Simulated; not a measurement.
## NbRu₃: stiffness from a series of strains

```yaml
crystal:
  lattice:
    - [3.88000, 0.00000, 0.00000]
    - [0.00000, 3.88000, 0.00000]
    - [0.00000, 0.00000, 3.88000]
  atoms:
    - { symbol: Nb, position: [0.00000, 0.00000, 0.00000] }
    - { symbol: Ru, position: [0.00000, 0.50000, 0.50000] }
    - { symbol: Ru, position: [0.50000, 0.00000, 0.50000] }
    - { symbol: Ru, position: [0.50000, 0.50000, 0.00000] }
```

Atoms are numbered in the order listed.

The geometry is COD entry 2310239, unchecked; take it as a test cell.

Spin polarisation is left out, and whether a magnetic state lies lower isn't shown here.

The calculation used DFT, LDA, all-electron LAPW, scalar-relativistic.

The runs use a Γ-centred 9×9×9 k mesh, Fermi–Dirac smearing of 0.05 eV, basis error target 1 meV/atom, no spin polarisation.

The strain is applied along the Cartesian axes of the cell as listed (the other components stay zero). Fractional coordinates are held (clamped ions).

σ is the change of stress from the unstrained cell, whose pressure is -11.39 GPa (positive in compression); in σ tension is positive, so slopes are stress–strain coefficients at that pressure. In a metal the k mesh adds noise.

Only quantities that a quadratic follows smoothly over the whole series are listed; rougher ones are left out.

```
εxx = εyy  σzz (GPa)  σxx (GPa)
  -0.0200      -8.91     -12.79
   0.0000       0.00       0.00
   0.0100       3.93       5.36
   0.0200       7.43      10.17
```

(1) Fit the series and read off the stiffness at zero strain.

(2) One run, at εxx = εyy = -0.0100, is withheld. Predict its row.

Results:

(1) Least-squares fits y = p0 + p1 x + p2 x² to the rows give σzz (GPa): p1 = 409, p2 = -1900; σxx (GPa): p1 = 574, p2 = -3200. So 2 C12 = 409 GPa and C11 + C12 = 574 GPa.

(2) The fits give -4.26, -6.08; the run gave -4.29, -6.02.

Time and hardware: 5 timed runs behind this (inputs of 4 atoms) took 84 s to 2.5 min of wall time each (median 2.4 min), on one thread of Arm Neoverse V1 or Arm Neoverse V2. Launch command: `dft run input.yaml --threads 1 --pin off --max-ram 4096MiB --backend cpu --events-out ev --progress --plain --runs-dir out`. The hosts were shared, and the program was a development build.
